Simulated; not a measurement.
## PaGe in the CsCl-type structure

Level of theory: DFT, PBEsol, scalar-relativistic, collinear spin; plane waves to 420 eV with PAW datasets, 10×10×10 k-mesh, Gaussian smearing of 0.05 eV; PAW files: the program's generated set soft_2.

```xyz
2
Lattice="3.4753 0.0000 0.0000 0.0000 3.4753 0.0000 0.0000 0.0000 3.4753" Properties=species:S:1:pos:R:3 pbc="T T T"
Pa    0.0000    0.0000    0.0000
Ge    1.7376    1.7376    1.7376
```

This is a trial structure made by placing the elements on a prototype's sites, so it needn't be the stable form.

Magnetic state: non-magnetic, site spin moments none.

The cell above was scaled in volume, its shape and atoms being fixed by the lattice's symmetry. Energies are counted from the cell above.

```
V (Å³/atom)  ΔE (meV/atom)  P (GPa)  largest moment (μB)
      20.15           13.3      5.2                 0.00
      20.57            3.2      2.5                 0.00
      20.99            0.0      0.0                 0.00
      21.41            2.9     -2.2                 0.05
      21.83           11.5     -4.3                 0.07
```

Problem. What do the points give for the equilibrium volume, the bulk modulus and its pressure derivative (third-order Birch–Murnaghan)?

Solution. V0 = 20.99 Å³/atom, B0 = 118 GPa, B0′ = 4.2.

B0·V0 = 117.5 GPa × 20.99 Å³ = 15.40 eV/atom sets the scale: near the minimum ΔE ≈ ½ B0 V0 x², with x = V/V0 − 1, and a pressure of 1.2 GPa squeezes the volume by about 1 %. At the ends of the curve: x = −4.0 % predicts 12.4 meV/atom and the run gives 13.3; x = +4.0 % predicts 12.3 meV/atom and the run gives 11.5. The curve is steeper than the parabola on the compressed side and flatter on the expanded side: the bulk modulus rises with pressure.

No spin–orbit coupling, a notable omission for heavy elements. The starting moments died out; a magnetic state reached from other starts isn't excluded. The run is a metal.

Time and hardware: 5 of the runs behind this (inputs of 2 atoms) took 2.9 to 3.8 s of wall time each (median 3 s), on 4 threads of Intel Xeon 6975P-C (Granite Rapids). Launch command: `dft run input.yaml --threads 4 --pin off --max-ram 4096MiB --backend cpu --events-out ev --progress --plain --runs-dir out`. The hosts were shared, and the program was a development build.
